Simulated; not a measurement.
# CdHC2O3 — coordination and ¹⁷O quadrupole coupling

Cell: a refined structure from the COD, its atoms then relaxed with PBE in this cell.

Space group P2_1/c (No. 14); a = 3.5793, b = 10.4878, c = 8.5834 Å, β = 99.55°.

```csv
site,Wyckoff,site symmetry,x,y,z
Cd,4e,1,0.2124,0.6244,0.9241
H,4e,1,0.8484,0.6350,0.1797
C9,4e,1,0.5721,0.5569,0.5998
C13,4e,1,0.3469,0.5751,0.4419
O17,4e,1,0.6526,0.6272,0.7197
O21,4e,1,0.1588,0.6649,0.3702
O25,4e,1,0.7705,0.5937,0.0768
```

One atom of each set is listed.

Method: Kohn–Sham DFT, r2SCAN, plane waves and PAW, scalar-relativistic, 500 eV cutoff, Γ-centred 9×3×4 k-points, Fermi–Dirac smearing 0.05 eV.

Q(¹⁷O) = -25.58 mb.

(1) Order the O environments from the weakest to the strongest quadrupole coupling.
A. O17: 1 C at 1.26 Å; also 2 Cd at 2.43–2.55 Å
B. O25: 1 H at 0.98 Å, 3 Cd at 2.22–2.29 Å
C. O21: 1 C at 1.26 Å, 1 Cd at 2.26 Å; also 1 H at 1.84 Å

Answers

(1) B (5.74 MHz, η = 0.05), C (6.93 MHz, η = 0.87), A (8.36 MHz, η = 0.55).

At O25 V_zz points along its shortest bond, to H (within 1°).

The largest force is 0.5 eV/Å, so the atoms aren't at the calculated equilibrium and relaxing them would move these values. Without spin–orbit coupling (the program notes it for Cd) the gradients can shift by some per cent, and by up to a factor of two, as the program warns.

The run behind this (28 atoms in its input) needed 5.4 min on 2 threads of Arm Neoverse N1, with a peak memory of 2.1 GiB. Command: `dft run input.yaml --threads 2 --pin off --max-ram 5120MiB --backend cpu --events-out ev --progress --plain --runs-dir out`. The host was shared, and the program was a development build.
